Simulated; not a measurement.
Input:

Input:
```yaml
crystal:
  lattice:
    - [0.0, 6.4569643373, -1.2475678114]
    - [0.0, 6.4569643373, 1.2475678114]
    - [3.5961865306, 0.0, 0.0]
  atoms:
    - { symbol: C, position: [0.9773752543, 0.1362201605, 0.0] }
    - { symbol: C, position: [0.5334422542, 0.6922904916, 0.0] }
    - { symbol: C, position: [0.3077095084, 0.4665577458, 0.0] }
    - { symbol: C, position: [0.8637798395, 0.0226247457, 0.0] }
    - { symbol: C, position: [0.6434441993, 0.8022160863, 0.0] }
    - { symbol: C, position: [0.1977839137, 0.3565558007, 0.0] }
    - { symbol: Li, position: [0.4209100305, 0.5790899695, 0.5] }
kpoints:
  mp_grid: { grid: [17, 17, 11] }
hamiltonian:
  xc: r2scan
  pseudopotentials: { kind: paw }
scf:
  occupations: { method: gaussian, width: 0.05 }
relax:
  f_tol: 0.002
  max_steps: 60
  cell: { stress_tol: 0.03 }
output: { eigenvalues: true }
```

Output (shortened):

```
basis.fft_grid_basis auto: the FFT boxes are laid along the combinations [[1, -1, 0], [0, 1, 0], [0, 0, 1]] of the cell's own vectors, 2.495, 6.576 and 3.596 Å …
Pseudopotential: C, paw, valence charge 4
Pseudopotential: Li, paw, valence charge 3
Functional definition: r2SCAN
Crystal: 7 atoms, lattice volume = 57.938 Å³
Basis set: ecut = 500 eV, 1467 PW (Γ), FFT grids on a1−a2, a2, a3, exchange–correlation on 80×192×108 points (64 copies of the dense FFT grid, shifted against one another)
Bands: 21, of which v1, the nominal top of the filled ones, is band 14 counted from 1 (13 counted from 0)
Symmetry: 4 space group operations
Space group: Amm2 (ITA 38), of the structure as read, at distance tolerance 3.9e-5 Å
k-points: 486 of 3179 (time reversal used)
SCF iter   1: F=—  HF=-1714.862536 eV  |F-HF|=—  |Δ(HF+E_count)|=         —  Δρ=7.46e-3  dr2=2.12e-2  dr2_τ=1.23e0  ethr=1.77e-3  ⟨swp⟩=6.3  Hψ=54662  notcnv=0  defer=17
preconditioner: auto → LDOS
SCF iter   2: F=—  HF=-1714.996821 eV  |F-HF|=—  |Δ(HF+E_count)|=   1.34e-1  Δρ=1.49e-3  dr2=1.07e-3  dr2_τ=8.92e-5  ethr=7.85e-5  ⟨swp⟩=2.0  Hψ=22598  notcnv=0  defer=1216
SCF iter   3: F=—  HF=-1714.997143 eV  |F-HF|=—  |Δ(HF+E_count)|=   3.22e-4  Δρ=3.45e-4  dr2=5.49e-5  dr2_τ=1.68e-5  ethr=3.98e-6  ⟨swp⟩=2.4  Hψ=14668  notcnv=0  defer=1216
SCF iter   4: F=—  HF=-1714.997151 eV  |F-HF|=—  |Δ(HF+E_count)|=   8.83e-6  Δρ=1.22e-4  dr2=1.57e-5  dr2_τ=1.05e-6  ethr=2.03e-7  ⟨swp⟩=2.1  Hψ=14880  notcnv=0  defer=1216
SCF iter   5: F=—  HF=-1714.997149 eV  |F-HF|=—  |Δ(HF+E_count)|=   2.51e-6  Δρ=3.51e-5  dr2=1.43e-6  dr2_τ=4.32e-8  ethr=5.81e-8  ⟨swp⟩=2.4  Hψ=13448  notcnv=0  defer=1216
SCF iter   6: F=-1714.997149 eV  HF=-1714.997149 eV  |F-HF|=2.64e-8  |Δ(HF+E_count)|=   2.60e-7  Δρ=8.63e-6  dr2=4.33e-8  dr2_τ=5.23e-9  ethr=3.70e-10  ⟨swp⟩=9.0  Hψ=53801  notcnv=0
SCF 1 converged in 6 iterations: F = -1714.997149 eV  dr2 = 4.33e-8
relax step   1: F+E_penalty+E_count = -1714.99714856 eV  Δ(F+E_penalty+E_count) = +0.000e0 eV  max|allowed force component| = 7.432e-2 eV/Å  Δτ_max = 0.0000 Å  P = -0.030 GPa  Ω = 57.938 Å³  (6 SCF iters, dr2 threshold 1.00e-7 eV, accepted)
Crystal: 7 atoms, lattice volume = 57.842 Å³
iter 1 solved again at ethr=2.94e-7 eV; its pass at ethr=3.10e-3 eV (dr2=7.93e-5 eV) is discarded
SCF iter   1: F=—  HF=-1714.997393 eV  |F-HF|=—  |Δ(HF+E_count)|=         —  Δρ=2.11e-4  dr2=6.60e-5  dr2_τ=3.47e-5  ethr=2.94e-7  ⟨swp⟩=2.6  Hψ=70295  notcnv=0
preconditioner: auto → LDOS
SCF iter   2: F=—  HF=-1714.997485 eV  |F-HF|=—  |Δ(HF+E_count)|=   9.21e-5  Δρ=7.83e-5  dr2=3.93e-6  dr2_τ=9.45e-7  ethr=2.44e-7  ⟨swp⟩=2.6  Hψ=15740  notcnv=0
SCF iter   3: F=—  HF=-1714.997485 eV  |F-HF|=—  |Δ(HF+E_count)|=   7.58e-8  Δρ=2.66e-5  dr2=9.31e-7  dr2_τ=5.87e-8  ethr=1.28e-9  ⟨swp⟩=7.9  Hψ=54189  notcnv=0
SCF iter   4: F=-1714.997484 eV  HF=-1714.997485 eV  |F-HF|=1.01e-7  |Δ(HF+E_count)|=   1.49e-7  Δρ=9.79e-6  dr2=1.27e-7  dr2_τ=2.50e-9  ethr=1.28e-9  ⟨swp⟩=5.9  Hψ=40751  notcnv=0
SCF 2 converged in 4 iterations: F = -1714.997484 eV  dr2 = 1.27e-7
relax step   2: F+E_penalty+E_count = -1714.99748446 eV  Δ(F+E_penalty+E_count) = -3.359e-4 eV  max|allowed force component| = 4.113e-2 eV/Å  Δτ_max = 0.0004 Å  P = -0.070 GPa  Ω = 57.842 Å³  energy of the carried Pulay correction = +3.174e-5 eV  (4 SCF …
Crystal: 7 atoms, lattice volume = 57.708 Å³
iter 1 solved again at ethr=6.76e-7 eV; its pass at ethr=3.10e-3 eV (dr2=1.83e-4 eV) is discarded
SCF iter   1: F=—  HF=-1714.997511 eV  |F-HF|=—  |Δ(HF+E_count)|=         —  Δρ=3.64e-4  dr2=1.51e-4  dr2_τ=7.28e-5  ethr=6.76e-7  ⟨swp⟩=2.0  Hψ=66549  notcnv=0
preconditioner: auto → LDOS
SCF iter   2: F=—  HF=-1714.997634 eV  |F-HF|=—  |Δ(HF+E_count)|=   1.23e-4  Δρ=1.41e-4  dr2=1.29e-5  dr2_τ=2.71e-6  ethr=5.60e-7  ⟨swp⟩=2.1  Hψ=15097  notcnv=0
SCF iter   3: F=—  HF=-1714.997633 eV  |F-HF|=—  |Δ(HF+E_count)|=   1.08e-6  Δρ=3.56e-5  dr2=1.56e-6  dr2_τ=1.15e-7  ethr=4.79e-8  ⟨swp⟩=2.0  Hψ=15210  notcnv=0
SCF iter   4: F=-1714.997633 eV  HF=-1714.997633 eV  |F-HF|=3.16e-8  |Δ(HF+E_count)|=   1.85e-7  Δρ=8.53e-6  dr2=6.05e-8  dr2_τ=6.51e-9  ethr=3.92e-10  ⟨swp⟩=4.8  Hψ=48994  notcnv=0
SCF 3 converged in 4 iterations: F = -1714.997633 eV  dr2 = 6.05e-8
relax step   3: F+E_penalty+E_count = -1714.99763297 eV  Δ(F+E_penalty+E_count) = -1.485e-4 eV  max|allowed force component| = 6.789e-3 eV/Å  Δτ_max = 0.0005 Å  P = +0.033 GPa  Ω = 57.708 Å³  energy of the carried Pulay correction = +7.581e-5 eV  (4 SCF …
Crystal: 7 atoms, lattice volume = 57.723 Å³
iter 1 solved again at ethr=9.14e-9 eV; its pass at ethr=3.10e-3 eV (dr2=2.47e-6 eV) is discarded
SCF iter   1: F=—  HF=-1714.997632 eV  |F-HF|=—  |Δ(HF+E_count)|=         —  Δρ=5.59e-5  dr2=2.07e-6  dr2_τ=1.33e-6  ethr=9.14e-9  ⟨swp⟩=2.1  Hψ=63994  notcnv=0
preconditioner: auto → LDOS
SCF iter   2: F=—  HF=-1714.997633 eV  |F-HF|=—  |Δ(HF+E_count)|=   9.31e-7  Δρ=1.94e-5  dr2=2.45e-7  dr2_τ=4.70e-8  ethr=7.68e-9  ⟨swp⟩=2.0  Hψ=15451  notcnv=0
SCF iter   3: F=-1714.997633 eV  HF=-1714.997633 eV  |F-HF|=1.02e-8  |Δ(HF+E_count)|=   5.83e-8  Δρ=3.75e-6  dr2=1.48e-8  dr2_τ=1.46e-9  ethr=1.45e-10  ⟨swp⟩=6.1  Hψ=43805  notcnv=0
SCF 4 converged in 3 iterations: F = -1714.997633 eV  dr2 = 1.48e-8
relax step   4: F+E_penalty+E_count = -1714.99763264 eV  Δ(F+E_penalty+E_count) = +3.318e-7 eV  max|allowed force component| = 3.401e-4 eV/Å  Δτ_max = 0.0001 Å  P = +0.002 GPa  Ω = 57.723 Å³  energy of the carried Pulay correction = +7.098e-5 eV  (3 SCF …
Crystal: 7 atoms, lattice volume = 57.723 Å³
iter 1 solved again at ethr=8.37e-8 eV; its pass at ethr=3.10e-3 eV (dr2=2.26e-5 eV) is discarded
SCF iter   1: F=—  HF=-1714.997586 eV  |F-HF|=—  |Δ(HF+E_count)|=         —  Δρ=6.45e-6  dr2=1.69e-8  dr2_τ=5.06e-9  ethr=8.37e-8  ⟨swp⟩=3.0  Hψ=82393  notcnv=0
preconditioner: auto → LDOS
SCF iter   2: F=—  HF=-1714.997587 eV  |F-HF|=—  |Δ(HF+E_count)|=   5.58e-7  Δρ=2.43e-6  dr2=4.76e-9  dr2_τ=7.73e-10  ethr=6.26e-11  ⟨swp⟩=3.2  Hψ=20145  notcnv=0
SCF iter   3: F=—  HF=-1714.997587 eV  |F-HF|=—  |Δ(HF+E_count)|=   1.22e-9  Δρ=5.30e-7  dr2=1.31e-10  dr2_τ=2.25e-11  ethr=1.76e-11  ⟨swp⟩=2.1  Hψ=14939  notcnv=0
SCF iter   4: F=-1714.997587 eV  HF=-1714.997587 eV  |F-HF|=2.73e-12  |Δ(HF+E_count)|=  7.69e-11  Δρ=7.89e-8  dr2=4.78e-12  dr2_τ=6.19e-13  ethr=1.00e-12  ⟨swp⟩=7.5  Hψ=50660  notcnv=0
SCF 5 converged in 4 iterations: F = -1714.997587 eV  dr2 = 4.78e-12
relax step   5: F+E_penalty+E_count = -1714.99758668 eV  Δ(F+E_penalty+E_count) = +4.596e-5 eV  max|allowed force component| = 3.060e-4 eV/Å  Δτ_max = 0.0000 Å  P = +0.003 GPa  Ω = 57.723 Å³  stress off target by 1.75e-2 GPa  SCF on the basis re-selected at …
basis re-selected at this cell: Δ(F+E_penalty+E_count) = +4.596e-5 eV, ΔP = +0.000 GPa vs the last step
the relaxation is at rest under the 4 symmetry operations that the run kept from its start: a minimum is not shown …
SCF converged after 4 iterations
Stability not checked: this state was not tested for a lower state beside it, because too few of the mixer's solves of this state at the end of the SCF gave a …
Free energy (F): -1714.997587 eV
Harris-Foulkes:  -1714.997587 eV  (|F-HF|=2.73e-12)
Internal energy: -1714.996472 eV  (E = F + TS)
E sigma→0 (E₀):  -1714.997030 eV
Entropy (-TS):   -0.001114 eV (-0.159 meV/atom)
Fermi energy:    8.843208 eV
--- Per-component energies (eV) ---
  E_band       = -129.464061
  E_kinetic    = 571.692887
  E_local      = -1008.661432  (includes V_loc(G=0)·N_el)
  E_nonlocal   = 126.661866
  E_hartree    = 312.306158
  E_xc         = -295.785941
  E_vxc        = -410.224169  (∫ρ·V_xc dr)
  E_paw        = -626.973978  (= ΣΔE_a)
  E_vpaw       = -56.388285  (= ΣTr[D̂ρ^β])
  E_aug_tail   = -0.000078  (compensation charges beyond the density's cutoff)
  E_vtau       = 22.842791  (kinetic-family band-sum trace: ∫τ·v_τ [+ j·A + Jᵃ·Aᵃ] dr)
  E_ewald      = -794.087313
  E_core_change = -0.148642  (= ΣΔE_core)
  E_smearing   = -0.001114  (= −TS)
  E_closure    = 0.000000  (closes the sum)
  Σ components = -1714.997587   (vs F -1714.997587, Δ=0.00e0)
  [band-id]    e_kinetic+e_local+e_nonlocal+2·e_hartree+e_vxc+e_vpaw+e_augmentation_tail+e_vtau = -129.464104   (vs E_band -129.464061, Δ=-4.24e-5)
--- Forces (eV/Å), atoms counted from 1 ---
  atom   1  C      0.00000000    -0.00016956    -0.00015427
  atom   2  C      0.00000000     0.00027744     0.00005691
  atom   3  C      0.00000000    -0.00027744     0.00005691
  atom   4  C      0.00000000     0.00016956    -0.00015427
  atom   5  C      0.00000000    -0.00030602    -0.00001160
  atom   6  C      0.00000000     0.00030602    -0.00001160
  atom   7  Li     0.00000000     0.00000000     0.00024176
  max |Σ_I F_I| component: 2.39e-5 eV/Å
--- Stress (GPa, compression-positive) ---
       -0.017501       0.000000       0.000000
        0.000000       0.011546       0.000000
        0.000000       0.000000       0.014366
  P = ⅓ Tr σ = 0.0028 GPa (0.028 kbar)
--- Band table (eV; the first three rows and the last of 486) ---
  k-point 0: bands = ["-40.8663", "-13.2944", "-10.6253", "-10.4319", "-2.8516", "-2.7036", "-0.3985", "1.1752", "1.4603", "2.7940", "3.1524", "4.2313", "4.3118", "10.7651", "12.2836", "12.4979", "12.9891", "14.0380", "14.9962", "15.2919", "15.7221"]
  k-point 1: bands = ["-40.8661", "-13.2854", "-10.6101", "-10.4243", "-2.8430", "-2.6983", "-0.5074", "1.1796", "1.4629", "2.6270", "3.0436", "4.2333", "4.3140", "11.0835", "12.4000", "12.6306", "12.8796", "14.1889", "15.0222", "15.4504", "15.7330"]
  k-point 2: bands = ["-40.8655", "-13.2611", "-10.5689", "-10.4038", "-2.8196", "-2.6839", "-0.7847", "1.1914", "1.4699", "2.2151", "2.7696", "4.2387", "4.3196", "11.9362", "12.2079", "12.5844", "13.5798", "14.4203", "15.1090", "15.7626", "15.9563"]
  k-point 485: bands = ["-40.8620", "-12.6943", "-12.0657", "-7.6233", "-6.3561", "-1.0263", "-0.3349", "0.4006", "1.6278", "1.9268", "2.7097", "3.0035", "3.9647", "8.1641", "14.7561", "15.8297", "16.1059", "16.3871", "16.7197", "16.9242", "17.1018"]
--- Relaxed structure (4 steps of the walk, 4 accepted, 1 SCFs on fresh bases) ---
  F+E_penalty+E_count = -1714.99758668 eV   max|allowed force component| = 3.060e-4 eV/Å   (the final SCF, on the basis selected at the relaxed cell)
  cell:  # Å, volume = 57.7231 Å³
    - [0.0, 6.456363571727584, -1.2479286226833568]
    - [0.0, 6.456363571727584, 1.2479286226833568]
    - [3.5821331584955907, 0.0, 0.0]
  atoms:
    - { symbol: C, position: [0.9774776017173997, 0.1362289584801485, 0.0] }
    - { symbol: C, position: [0.5334344204373083, 0.6921820118581032, 0.0] }
    - { symbol: C, position: [0.30781798814189676, 0.46656557956269185, 0.0] }
    - { symbol: C, position: [0.8637710415198516, 0.022522398282600387, 0.0] }
    - { symbol: C, position: [0.6435145125021811, 0.8022652667586234, 0.0] }
    - { symbol: C, position: [0.19773473324137658, 0.35648548749781894, 0.0] }
    - { symbol: Li, position: [0.4206947023399865, 0.5793052976600135, 0.5] }
```

Cost: about 7 core-minutes (a rough figure) on shared cores.

Space group Cmmm within a loose tolerance; at the log's tight one, a tiny offset of Li leaves Amm2, whose 4 operations the run kept. The start of the workflow was typed in or built on a structure type; neither database checked (COD, Materials Project) lists it. It is a hypothetical ordering of LiC₆, with Li in rows over neighbouring hexagons of AA-stacked carbon sheets; the known LiC₆ is hexagonal (P6/mmm), with its Li atoms spread apart. Symmetry was held in the r²SCAN relaxation; whether a distortion lowers the energy is not shown.

Potentials: the later of the program's two PAW sets.

The program is a plane-wave DFT code.
